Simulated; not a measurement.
Candidates compared on computed values. An acoustic mirror alternates quarter-wave layers of high and low impedance; the larger the ratio, the fewer layers.

bcc W serves as the reference. Each row is paired with the reference. Frequency 6 GHz, 4 pairs, polycrystalline averages.

Computed with a plane-wave PAW program. density: PBE, relaxed cell; longitudinal speed: PBE, elastic tensor, Hill average.

Runs started from generated or typed cells of the structure named: bcc W; BP; AlN; bcc Nb. CdO started from a generated cinnabar cell and relaxed to rock salt. Over 15 meV/atom above the lowest phase of their formula at hand: AlN (24 meV/atom, r²SCAN). Spin–orbit coupling is left out unless named.

```csv
crystal,density (g/cm³),v_l (km/s)
BaO (rock salt),5.88,4.44
"bcc W, reference",18.92,5.14
NaBr (rock salt),3.11,3.33
CdO (rock salt),7.87,4.85
BP (zinc blende),2.95,11.32
AlN (zinc blende),3.19,10.51
bcc Nb,8.52,4.93
RbCl (rock salt),2.67,3.02
4H-ZnS,4.01,5.32
```

Definitions used: Z = ρ v_l; layer = v_l/4f; ratio = larger Z over smaller Z; isolation ≈ 20 × 4 × log₁₀(ratio), up to a constant set by the substrate.

Question: From the table, find impedance, quarter wave, impedance ratio and isolation for NaBr.

Answer: 
- Z = 3.11 × 3.33 = 10.36 MRayl
- quarter wave: 3.33 km/s/(4 × 6 GHz) = 139 nm
- impedance ratio: larger of 10.36/97.25 and its inverse = 9.387
- isolation: 20 × 4 × log₁₀(9.387) = 78 dB

Question: Which order results for impedance ratio (highest first)?

Answer: The same steps for every row:

```csv
crystal,impedance (MRayl),quarter wave (nm),impedance ratio,isolation (dB)
BaO (rock salt),26.11,185,3.725,46
"bcc W, reference",97.25,214,1.000,0
NaBr (rock salt),10.36,139,9.387,78
CdO (rock salt),38.17,202,2.548,32
BP (zinc blende),33.39,472,2.913,37
AlN (zinc blende),33.53,438,2.900,37
bcc Nb,42.00,205,2.315,29
RbCl (rock salt),8.06,126,12.066,87
4H-ZnS,21.33,222,4.559,53
```

By impedance ratio (highest first): RbCl (12.066 ± 0.77), NaBr (9.387 ± 0.60), 4H-ZnS (4.559 ± 0.29), BaO (3.725 ± 0.24), BP (2.913 ± 0.19) ≈ AlN (2.900 ± 0.19), CdO (2.548 ± 0.16), bcc Nb (2.315 ± 0.15). The ± follows from allowances picked for this note (density 4 %, longitudinal speed 5 %), carried to first order and added in quadrature, each row's own inputs moving alone; ≈ joins neighbours closer than their two ± added in quadrature. At the edge of that rule, so that a last digit could turn the call: CdO and bcc Nb.

Sputtered films are textured or amorphous and softer than these crystals; shear waves need a mirror of their own. Where several phases of a formula are at hand, those over 0.1 eV/atom above the lowest were not drawn (by r²SCAN where it compared them, else by the largest value; a layered or molecular lowest phase counts only with a dispersion term); other phases could lie lower still. Rows are a sample by related chemistry or structure, familiar materials first, kept where one row at least reaches a ratio of 2.5. Limits of the draw: impedance over 8 MRayl; for moduli and speeds, an anisotropy index under 2.5, no layered crystals; no unfamiliar magnets, and cubic perovskites only if shown or known to be stable. As a rule kept out of such tables: 4f compounds, open-shell compounds run without a Hubbard term, cells found unstable in the tests at hand, cells close to a higher symmetry, and runs set to a pressure or over 12 % in volume from the crystal's fullest run.
